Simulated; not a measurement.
**All-electron single point on NiO**

System: NiO in a typed cell, space group R3m, 4 atoms, 9.06 Å³ an atom.

```
Ni O
1.0
     4.17000    2.08500    2.08500
     2.08500    4.17000    2.08500
     2.08500    2.08500    4.17000
Ni O
2 2
Direct
  0.99901 0.99901 0.99901
  0.49901 0.49901 0.49901
  0.25363 0.25363 0.25363
  0.75363 0.75363 0.75363
```

DFT with all electrons, LAPW (development build of 0.2); PBE, scalar-relativistic with Dirac core shells (Ni 2p), point nuclei, basis target 0.025 meV an atom. Sampling: 4×4×4 Γ-centred k-points, fixed occupations. Collinear spin, started from 2, -2, 0, 0 μB on the atoms as listed. This is a sparse mesh, and the values belong to it. The magnetic state is the lowest met from this start; another order may lie lower. Atoms are numbered as listed.

Question: Predict forces, stress and pressure. Where do the moments end?

Answer: 
Forces (eV/Å): Ni1 (0.170, 0.170, 0.170); Ni2 (0.171, 0.171, 0.171); O3 (-0.171, -0.171, -0.171); O4 (-0.171, -0.171, -0.171).

Pressure 4.18 GPa; stress xx yy zz yz xz xy (GPa, compression positive): 4.18 4.18 4.18 -0.37 -0.37 -0.37.

Absolute spin moment 3.11 μB a cell, net 0.00; in the spheres Ni1 1.42, Ni2 -1.42.

The PBE single point behind this (4 atoms in its input) needed 1.9 min (wall time) on one thread (processor not recorded). Command: `dft run in.yaml --backend cpu --pin off --plain --threads 1 --events-out e.ndjson --runs-dir o`. The host was shared with other jobs, which can slow a run.
